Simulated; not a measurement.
Mn₅Ge₃:
```xyz
16
Lattice="7.1912 0.0000 0.0000 -3.5956 6.2277 0.0000 0.0000 0.0000 5.0001" Properties=species:S:1:pos:R:3 pbc="T T T"
Mn     0.8675     1.5025     3.7500
Mn     2.7281     4.7252     1.2500
Mn    -0.8675     1.5025     1.2500
Mn    -2.7281     4.7252     3.7500
Mn     5.4562     0.0000     3.7500
Mn     1.7350     0.0000     1.2500
Mn     0.0000     4.1518     0.0000
Mn     3.5956     2.0759     0.0000
Mn     3.5956     2.0759     2.5000
Mn     0.0000     4.1518     2.5000
Ge     4.3518     0.0000     1.2500
Ge     2.8394     0.0000     3.7500
Ge     2.1759     3.7688     3.7500
Ge     1.4197     2.4590     1.2500
Ge    -2.1759     3.7688     1.2500
Ge    -1.4197     2.4590     3.7500
```
The run started spin-polarised and ended ferromagnetic.

Relaxed with r²SCAN.

Question: Which orbitals make up the states near the Fermi level at the r²SCAN level (PAW)?

Answer: Within 0.5 eV of the Fermi level: Mn 3d 76 %, Ge 4p 13 %, outside the projected shells 5 %. Projections are on Löwdin-orthogonalised atomic valence shells; empty p or d shells of many metals are not among them.

Question: Tabulate the density of states.

Answer: States/eV per cell of 16 atoms, in 0.25 eV bins, energy from the Fermi level.

```tsv
E (eV)	total	Mn 3d	Ge 4p	Mn 4s
-7.85	0.00	0.00	0.00	0.00
-7.60	0.00	0.00	0.00	0.00
-7.35	0.00	0.00	0.00	0.00
-7.10	0.23	0.03	0.14	0.05
-6.85	0.81	0.13	0.47	0.17
-6.60	3.54	0.65	2.05	0.68
-6.35	5.30	1.08	3.08	0.90
-6.10	5.91	1.35	3.43	0.83
-5.85	7.19	2.09	3.82	0.83
-5.60	4.76	1.20	2.72	0.52
-5.35	4.93	1.45	2.55	0.54
-5.10	7.14	2.87	3.24	0.62
-4.85	6.33	3.00	2.62	0.42
-4.60	8.54	4.39	3.29	0.53
-4.35	12.32	6.84	4.51	0.54
-4.10	12.77	8.05	3.85	0.52
-3.85	21.18	15.27	4.71	0.60
-3.60	18.41	13.52	3.85	0.44
-3.35	17.35	12.40	3.99	0.44
-3.10	17.94	13.70	3.53	0.27
-2.85	20.01	16.16	3.05	0.29
-2.60	13.43	11.30	1.67	0.15
-2.35	20.62	17.43	2.39	0.28
-2.10	24.95	21.33	2.67	0.34
-1.85	16.10	12.98	2.12	0.43
-1.60	15.57	13.09	1.61	0.33
-1.35	17.65	14.55	2.00	0.52
-1.10	10.10	7.76	1.30	0.50
-0.85	9.86	7.62	1.22	0.33
-0.60	10.04	7.99	1.07	0.26
-0.35	8.75	6.96	0.94	0.20
-0.10	7.03	5.20	1.09	0.21
0.15	6.18	4.52	0.91	0.21
0.40	7.24	5.41	0.99	0.17
0.65	8.68	6.63	1.02	0.21
0.90	12.43	9.32	1.52	0.41
1.15	11.55	8.58	1.56	0.34
1.40	9.91	7.82	1.11	0.22
1.65	15.83	13.16	1.41	0.34
1.90	15.20	12.37	1.60	0.36
2.15	11.04	8.61	1.45	0.33
2.40	12.88	9.87	1.78	0.50
2.65	22.43	19.16	2.05	0.46
2.90	13.92	11.29	1.58	0.46
3.15	10.47	6.87	1.96	0.63
3.40	8.69	5.02	2.20	0.61
3.65	8.68	4.63	2.26	0.62
3.90	9.17	4.20	2.37	0.95
4.15	7.60	3.39	2.19	0.87
4.40	6.87	2.57	2.04	1.24
4.65	7.00	2.34	2.23	1.35
```

Space group P6_3/mcm. The workflow started from a Materials Project entry (that database holds measured and hypothetical structures alike); the Crystallography Open Database copy checked does not list it. Whether it is the stable phase at ambient conditions was not checked. Symmetry was held in the r²SCAN relaxation; its stability against distortions is not shown here. The final state is ferromagnetic, the only order run, not a proven ground state. Other orbital occupations within this spin state were not tried. For itinerant 3d metals, meta-GGAs of the SCAN family and hybrids are commonly reported to give too large moments. Spin–orbit coupling is left out wherever it is not named.

Potentials: the later of the program's two PAW sets.
